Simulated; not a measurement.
The start is a generated cell, TiS2 built in the CdI2 structure type. A full variable-cell relaxation at zero pressure is run with PBEsol (plane waves to 420 eV, PAW, scalar-relativistic). The first steps use a coarse 8×8×4 k-mesh.

Input geometry:
```yaml
crystal:
  lattice:
    - [3.42375, 0.00000, 0.00000]
    - [-1.71187, 2.96505, 0.00000]
    - [0.00000, 0.00000, 5.52322]
  atoms:
    - { symbol: Ti, position: [0.00000, 0.00000, 0.00000] }
    - { symbol: S, position: [0.33333, 0.66667, 0.25200] }
    - { symbol: S, position: [0.66667, 0.33333, 0.74800] }
```

Question: How large is the pressure on the unrelaxed cell, and of which sign?

Answer: -2 GPa (negative: the cell is under tension).

Question: How much energy is released per atom?

Answer: 0.01 eV/atom.

Question: How does the volume per atom move from start to end?

Answer: -2.2 %, from 18.69 to 18.27 Å³/atom.

Question: How do the shortest distances between atoms change?

Answer: The closest pairs of elements (up to four, under 3.6 Å), start → end: S–Ti 2.42 → 2.40 Å; S–S 3.38 → 3.35 Å; Ti–Ti 3.42 → 3.35 Å.

Question: Is the relaxed structure metallic? Give its gap.

Answer: No gap (metallic).

Question: What does it relax into? Give the structure.

Answer: 
Space group P-3m1 (No. 164); a = 3.3514 Å, b = 3.3514 Å, c = 5.6345 Å, α = 90.00°, β = 90.00°, γ = 120.00°

```
atom  site  symmetry       x       y       z
----  ----  --------  ------  ------  ------
Ti      1a      -3m.  0.0000  0.0000  0.0000
S       2d       3m.  0.3333  0.6667  0.2528
```

The space group stays P-3m1 (No. 164) (the run could not lower it); the end is CdI2 type, with 3 atoms in the primitive cell. Final values are on a 16×16×8 k-mesh of the relaxed cell. No spin polarisation in the result. Without a van der Waals term the distances between weakly bound units are poorly fixed.

The run could not lose the symmetry of its start; a randomly shaken copy of 3 atoms returns to this structure.

Without dispersion the volume is uncertain too.
